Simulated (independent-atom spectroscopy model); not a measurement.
# Angle-resolved photoemission from 5.8 nm TiSi₂ on Al₂O₃

Simulated: angle-resolved photoelectron peak ratio of a uniform film on a substrate, with effective attenuation lengths from TPP-2M inelastic mean free paths (nominal band gaps) corrected for elastic scattering by the single-scattering albedo, Dirac-Hartree-Slater cross sections, magic-angle geometry in the dipole approximation. Angles are from the surface normal. Film TiSi₂ (3.7 g/cm³) on Al₂O₃ (3.95 g/cm³), photon energy 1486.7 eV, peaks Ti 2p3/2 (film) and O 1s (substrate).

Attenuation lengths: 1.90 nm for the film peak in the film, 1.78 nm for the substrate peak in the film and 2.06 nm in the substrate.

The ratio is R = R∞·[1 − exp(−d/(L_f cos θ))]/exp(−d/(L_s cos θ)), with L_f and L_s the first two lengths and R∞ = 0.4951 the ratio of the bulk signals, which holds the third.

```
emission angle (°)  film/substrate ratio
                 0                  12.3
                10                  12.9
                20                  15.3
                30                  20.7
                40                  34.2
                45                  49.0
                50                  78.1
                55                   145
```
